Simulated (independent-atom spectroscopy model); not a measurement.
Simulated: specular X-ray reflectivity by Parratt recursion with Névot-Croce roughness and Henke factors; no beam divergence or background; θ is the grazing angle of incidence, not 2θ. Photon energy 8047.8 eV (λ = 1.5406 Å).

**Question.** A film of Cr lies on Al₂O₃ (density 3.95 g/cm³, roughness 0.45 nm). What thickness, density and surface roughness give this curve?

(θ (°), log₁₀ R): (0.100, -0.03), (0.150, -0.04), (0.200, -0.06), (0.250, -0.08), (0.300, -0.15), (0.350, -0.29), (0.400, -0.58), (0.450, -1.18), (0.500, -1.86), (0.550, -1.74), (0.600, -1.71), (0.650, -1.92), (0.700, -2.35), (0.750, -2.90), (0.800, -2.84), (0.850, -2.63), (0.900, -2.64), (0.950, -2.83), (1.000, -3.24), (1.050, -3.80), (1.100, -3.69), (1.150, -3.41), (1.200, -3.35), (1.250, -3.50), (1.300, -3.85), (1.350, -4.47), (1.400, -4.59), (1.450, -4.17), (1.500, -4.02), (1.550, -4.08), (1.600, -4.35), (1.650, -4.92), (1.700, -5.64), (1.750, -5.00), (1.800, -4.70), (1.850, -4.67), (1.900, -4.85), (1.950, -5.28), (2.000, -6.32), (2.050, -6.03), (2.100, -5.44), (2.150, -5.29), (2.200, -5.37), (2.250, -5.66), (2.300, -6.35), (2.350, -7.87), (2.400, -6.29), (2.450, -5.96), (2.500, -5.93), (2.550, -6.11)

**Answer.** The curve was made with thickness 13.4 nm, density 6.97 g/cm³ and roughness 0.62 nm. In a fit the fringe spacing fixes the thickness, the fringe contrast, and the critical angle where the film's is the higher one, the density, and the decay at high angle the roughness. Three successive clear minima on this grid, from 1.7° to 2.35°, give λ/(2Δsin θ) ≈ 14 nm without a refraction correction.
